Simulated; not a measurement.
# Calculated with an electronic-structure code: GeIF6, settings compared

Launch command:

```bash
dft run input.yaml --threads 1 --pin off --max-ram 2560MiB --backend cpu --events-out ev --progress --plain --runs-dir out
```

input.yaml:

```yaml
crystal:
  lattice:
    - [2.739195, 4.744424, 0.0]
    - [-2.739195, 4.744424, 0.0]
    - [-2.739195, 1.581471, 4.919519]
  atoms:
    - { symbol: F, position: [0.421, 0.56, 0.249] }
    - { symbol: F, position: [0.019, 0.172, 0.249] }
    - { symbol: F, position: [0.809, 0.77, 0.249] }
    - { symbol: F, position: [0.579, 0.44, 0.751] }
    - { symbol: F, position: [0.981, 0.828, 0.751] }
    - { symbol: F, position: [0.191, 0.23, 0.751] }
    - { symbol: I, position: [0.5, 0.0, 0.5] }
    - { symbol: Ge, position: [0.0, 0.0, 0.0] }
  symmetry: { tolerance: 0.0003 }
kpoints:
  mp_grid: { grid: [5, 5, 5], shift: [0, 0, 0] }
magnetization:
  spin_polarized: false
scf:
  occupations: { method: fermi_dirac }
hamiltonian:
  pseudopotentials: { kind: paw }
  xc: r2scan
total_charge: 1
basis:
  ecutwfc: 500
output:
  forces: true
  stress: true
  eigenvalues: true
```

Origin of the cell: a known structure type with other elements, at an estimated volume, so it need not be a known compound.

The smearing width isn't typed, so it takes its default of 0.1 eV.

Output of this run (shortened):

```
Warning: crystal.lattice misses the space group found at crystal.symmetry.tolerance 3.0e-4 in a digit that the deck types, which is why this is a warning: making the lattice exact moves one o […]
Pseudopotentials: kind: paw
Pseudopotential: F, paw, valence charge 7, recommended cutoff 500 eV (meta_gga), F.paw
Pseudopotential: I, paw, valence charge 17, recommended cutoff 500 eV (meta_gga), I.paw
Pseudopotential: Ge, paw, valence charge 14, recommended cutoff 500 eV (meta_gga), Ge.paw
Functional definition: r2SCAN
  exchange = r2scan_x(k0 = k0, k1 = k1, a1 = a1)
  correlation = r2scan_c
Crystal: 8 atoms, lattice volume = 127.867 Å³
Basis set: ecut = 500 eV, 3251 PW (Γ), exchange–correlation on 160×160×180 points (64 copies of the dense FFT grid, shifted against one another)
Bands: 44, of which v1, the nominal top of the filled ones, is band 36 counted from 1 (35 counted from 0)
[… 12 lines left out …]
Initial density: superposition of atomic densities (neutral atoms scaled as one to the charged cell's electrons: chi_scale 0, normalization atom), corrected by the library's trained network
Functional: x = r2scan, c = r2scan; τ floored in thin density (d = 2e-4 eV/Å³)
SCF iter   1: F=—  HF=-16686.412775 eV  Δρ=6.07e-2  dr2=4.97e0  dr2_τ=2.96e-1  defer=4
SCF iter   2: F=—  HF=-16685.645389 eV  Δρ=2.35e-2  dr2=7.41e-1  dr2_τ=6.54e-2  defer=23
SCF iter   3: F=—  HF=-16685.555337 eV  Δρ=1.75e-2  dr2=5.44e-1  dr2_τ=7.98e-3  defer=23
SCF iter   4: F=—  HF=-16685.432526 eV  Δρ=7.61e-3  dr2=1.07e-1  dr2_τ=1.98e-3  defer=23
SCF iter   5: F=—  HF=-16685.414808 eV  Δρ=1.95e-3  dr2=9.09e-3  dr2_τ=2.45e-4  defer=23
SCF iter   6: F=—  HF=-16685.413723 eV  Δρ=6.86e-4  dr2=6.12e-4  dr2_τ=3.16e-5  defer=23
SCF iter   7: F=—  HF=-16685.413922 eV  Δρ=3.09e-4  dr2=9.13e-5  dr2_τ=2.97e-6  defer=23
SCF iter   8: F=—  HF=-16685.414028 eV  Δρ=4.31e-5  dr2=3.33e-6  dr2_τ=1.34e-7  defer=23
SCF iter   9: F=—  HF=-16685.414030 eV  Δρ=1.01e-5  dr2=9.20e-8  dr2_τ=9.19e-9
SCF iter  10: F=-16685.414030 eV  HF=-16685.414030 eV  Δρ=2.81e-6  dr2=1.04e-8  dr2_τ=6.25e-10
SCF 1 converged in 10 iterations: F = -16685.414030 eV  dr2 = 1.04e-8
SCF converged after 10 iterations
Free energy (F): -16685.414030 eV
Harris-Foulkes:  -16685.414030 eV  (|F-HF|=4.42e-9)
Internal energy: -16685.188617 eV  (E = F + TS)
E sigma→0 (E₀):  -16685.301323 eV
Entropy (-TS):   -0.225413 eV (-28.177 meV/atom)
Fermi energy:    2.570383 eV
--- Per-component energies (eV) ---
  E_band       = -997.507894
  E_kinetic    = 1503.826813
  E_local      = -7988.405182  (includes V_loc(G=0)·N_el)
  E_nonlocal   = 758.429642
  E_hartree    = 3347.217888
  E_xc         = -643.445381
  E_vxc        = -875.578907  (∫ρ·V_xc dr)
  E_paw        = -8079.796828  (= ΣΔE_a)
  E_vpaw       = -1153.241044  (= ΣTr[D̂ρ^β])
  E_aug_tail   = 0.006014  (compensation charges beyond the density's cutoff)
  E_vtau       = 63.020871  (kinetic-family band-sum trace: ∫τ·v_τ [+ j·A + Jᵃ·Aᵃ] dr)
  E_ewald      = -5581.820520
  E_core_change = -1.201062  (= ΣΔE_core)
  E_smearing   = -0.225413  (= −TS)
  E_deformation_potential = 10.315380  (in the stress; not in F)
  Σ components = -16685.414030   (vs F -16685.414030, Δ=0.00e0)
--- Forces (eV/Å), atoms counted from 1 ---
[… 3 lines left out …]
  atom   4  F      1.610561     1.121118     0.980751
  atom   5  F     -1.776198     0.834227     0.980751
  atom   6  F      0.165637    -1.955347     0.980750
  atom   7  I      0.000000     0.000000     0.000000
  atom   8  Ge     0.000000     0.000000     0.000000
  max |Σ_I F_I| component: 4.44e-16 eV/Å
--- Stress (GPa, compression-positive) ---
      -20.040951      -0.000000      -0.000000
        0.000000     -20.040951      -0.000000
        0.000000      -0.000000     -18.919887
  P = ⅓ Tr σ = -19.6673 GPa (-196.673 kbar)
```

The same input was run again with these changes:

1. `basis.ecutrho_ratio` default → 9
2. `scf.initial_density.chi_scale` default → 0.0; `kpoints.mp_grid.grid` [5, 5, 5] → [6, 6, 6]
3. `basis.ecutwfc` 500 → "700 eV"
4. `kpoints.mp_grid.grid` [5, 5, 5] → [5, 4, 6]; `scf.max_iter` default → 60

```json
{"run": "base", "end": "converged", "SCF iterations": "10", "P (GPa)": "–", "max force component (eV/Å)": "1.955", "moment (μB)": "–", "ΔE(σ→0) (meV/atom)": "0"}
{"run": "1", "end": "converged", "SCF iterations": "10", "P (GPa)": "–", "max force component (eV/Å)": "1.955", "moment (μB)": "–", "ΔE(σ→0) (meV/atom)": "0.00"}
{"run": "2", "end": "converged", "SCF iterations": "10", "P (GPa)": "–", "max force component (eV/Å)": "1.955", "moment (μB)": "–", "ΔE(σ→0) (meV/atom)": "-0.01"}
{"run": "3", "end": "converged", "SCF iterations": "10", "P (GPa)": "–", "max force component (eV/Å)": "1.955", "moment (μB)": "–", "ΔE(σ→0) (meV/atom)": "-4.77"}
{"run": "4", "end": "converged", "SCF iterations": "10", "P (GPa)": "–", "max force component (eV/Å)": "1.955", "moment (μB)": "–", "ΔE(σ→0) (meV/atom)": "0.06"}
```

Energies are compared only where functional, datasets, charge and starting cell are the same.

Caveats of the base run: charged cell with a uniform background, whose pressure depends on convention; no spin, though holes on the anions or broken bonds may carry moments; no spin-orbit coupling, though heavy elements are present; the k mesh is coarse if the cell is a metal.

Run 4: the k mesh keeps only part of the crystal's symmetry.

Time of the base run: 22 s of wall time on 1 CPU thread(s) of a shared host, from the program's own first density.
